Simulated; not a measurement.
In PBE in a plane-wave PAW code, TaTe in the orthorhombic phase (Pmma; Ta on 2e, Te on 2f) relaxes to a = 4.829 Å, b = 3.415 Å, c = 4.857 Å. Against the elements it lies at 0.21 eV/atom, with no fitted shifts.

Electronic character: metallic (no gap).

The start of the workflow was typed in or built on a structure type; neither database checked (COD, Materials Project) lists it. Whether it is the stable phase at ambient conditions was not checked. The cell keeps a stress of up to 0.2 GPa. The cell was relaxed with PBE under the symmetry of its start; its stability against distortions is not shown here. No spin polarisation was allowed. Its formation energy is positive at this level, so the cell may be metastable or incomplete. The references are the lowest solids computed at this level, not always the standard phases. Spin–orbit coupling is left out wherever it is not named.

Potentials: the later of the program's two PAW sets.
